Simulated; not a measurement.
# AlCo and its competing phases

Level of theory: DFT PBE, scalar-relativistic, plane waves, PAW. All cells share a 420 eV cutoff and Γ-centred k meshes spaced at most about 0.3 Å⁻¹ (about 0.25 or finer for metals, 2π included). Spin is collinear in cells that carry moments; the others ran without spin or lost their moments.

The zero of energy is the elements' standard structures at the same level; no fitted shifts are applied.

All energies are static (0 K, no zero-point motion). Another magnetic order may lie lower.

The competitors are the elements and 6 reference phases of this chemical system (from databases or known types: Al3Co, Al5Co2, Al9Co2, AlCo, AlCo3, AlCo4), relaxed at the same level; some compounds that the Crystallography Open Database lists (Al13Co4) aren't among them, so the margin is a lower bound.

The candidate was reached from: LiPt type (P-6m2).

```yaml
crystal:
  lattice:
    - [2.73560, 0.00000, 0.00000]
    - [-1.36780, 2.36910, 0.00000]
    - [0.00000, 0.00000, 3.79617]
  atoms:
    - { symbol: Al, position: [0.66667, 0.33333, 0.00000] }
    - { symbol: Co, position: [0.00000, 0.00000, 0.50000] }
```

Problem. Is it stable, and against what?

Solution. Not the lowest form: another structure of the same formula lies lower. Its formation energy is -0.327 eV/atom. The lowest competing phase at this composition is this:

```
phase      space group             source  share of atoms  ΔE_f (eV/atom)
 AlCo  Pm-3m (No. 221)  Materials Project          1.0000          -0.592
```

The candidate lies 0.26 eV/atom above this phase. Its margin to the true hull is at least that. The candidate matches no cell in the subsets of the Crystallography Open Database and the Materials Project at hand. The margin is far too high for a likely synthesis. It carries parallel moments up to 0.7 μB.
